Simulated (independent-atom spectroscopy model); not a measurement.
Simulated ion backscattering from a thin film (Rutherford cross sections with L'Ecuyer screening, mean atomic weights, no energy loss or resonances); ideal resolution, and atoms about as light as the ion give no peak. Conditions: 1 MeV ⁴He ions, scattering angle 160°.

Question: Which composition gives this spectrum?

```csv
energy (keV),relative intensity
873,93.4
923,100.0
```

In this model the signal per atom, relative to the largest, is 0.400 for the peak at 873, 1.00 for the peak at 923.

A. InPt₃
B. In₃Pt₂
C. In₅Pt₁₁
D. In₇Pt₃

Answer: D. Assignments: 873 In, 923 Pt. Intensity over signal per atom gives In 93.4/0.400 ≈ 230, Pt 100.0/1.00 ≈ 100, in the ratio 7 : 3.
